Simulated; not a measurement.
LaBi (rock salt), relaxed with PBEsol (plane waves, PAW): a = b = c = 6.5570 Å, α = β = γ = 90.00°.

```
Item                                  Result
------------------------------------  ------
ΔH_f (eV/atom)                         -1.06
B₀ by P(V) fit (GPa)                    52.6
K_Hill (GPa)                            52.6
G_Hill (GPa)                            27.8
highest Γ mode, no LO–TO term (cm⁻¹)     110
Θ_D (K)                                  186
```

**Question.** The same phase is relaxed and computed with LDA in the same code. What are the cell and these values now?

**Answer.** a = 6.5019 Å, b = 6.5019 Å, c = 6.5019 Å, α = 90.00°, β = 90.00°, γ = 90.00°.

- ΔH_f (eV/atom): -1.07
- B₀ by P(V) fit (GPa): 56.4
- K_Hill (GPa): 56.4
- G_Hill (GPa): 29.7
- highest Γ mode, no LO–TO term (cm⁻¹): 112
- Θ_D (K): 192

Standing as an ambient phase not checked: LaBi, rock salt. All cells were relaxed under the symmetry of their starts (and spin orders); stability against distortions was not tested throughout. Spin–orbit coupling is left out wherever it is not named.

Potentials: the later of the program's two PAW sets.

The program is a plane-wave DFT code.

Formation energies count from the lowest solids of the elements computed at the same level, not from gases.
